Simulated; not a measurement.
## HgS (zinc blende): frozen-phonon scan

Starting cell, HgS (zinc blende):

```
HgS
1.0
    0.00000     5.92834     5.92834
    2.96417     0.00000     2.96417
    2.96417     2.96417     0.00000
S Hg
2 2
Direct
  0.37500   0.75000   0.75000
  0.87500   0.75000   0.75000
  0.00000   0.00000   0.00000
  0.50000   0.00000   0.00000
```

The atoms are displaced by Q × the pattern below (from a DFPT mode at L = (0.5, 0.0, 0.0), largest move 1; Q in Å), at fixed cell. It is one choice among 2 degenerate patterns. (q is in reciprocal vectors of the primitive cell; the cell shown is doubled to hold the pattern.)

```csv
atom,x,y,z
S1,-0.200,0.365,-0.566
S2,0.200,-0.365,0.566
Hg3,0.285,-0.520,0.805
Hg4,-0.285,0.520,-0.805
```

The numbers are results of r2SCAN (plane waves to 500 eV, PAW, scalar-relativistic), not measurements. k mesh 5×10×10 (Γ-centred), Fermi-Dirac smearing 0.05 eV. Energies are smeared free energies. With partly filled bands, energies and forces of such displacements shift with the k mesh and the smearing. At this level the bands of HgS touch or barely overlap. HgS was relaxed with its symmetry unable to fall. Spin-orbit coupling is left out, though Hg is heavy. ΔE is measured from the undisplaced structure.

| Q (Å) | ΔE (meV/cell) | −dE/dQ from forces (eV/Å) |
|---|---|---|
| -0.280 | 34.5 | 0.294 |
| -0.233 | 22.5 | 0.222 |
| -0.187 | 13.6 | 0.161 |
| -0.140 | 7.3 | 0.111 |
| -0.093 | 3.1 | 0.069 |
| -0.047 | 0.8 | 0.033 |
| 0.000 | 0.0 | 0.000 |
| 0.047 | 0.8 | -0.033 |
| 0.093 | 3.1 | -0.069 |
| 0.140 | 7.3 | -0.111 |
| 0.187 | 13.6 | -0.161 |
| 0.233 | 22.5 | -0.222 |
| 0.280 | 34.5 | -0.294 |

Key numbers:

- Energy at Q = 0.280 Å = 34.5 meV/cell
- Space group of the distorted cell = P1 (No. 1), lowered from F-43m
- Symmetry of the curve = even: the same for both signs
- Shape of the curve = a single well with its minimum at or next to zero displacement
- Harmonic wavenumber from the curvature (finite differences) = 21 cm⁻¹

(For displaced atoms, the force is minus the slope of the energy, and its curvature is a force constant, which sets phonon frequencies.)
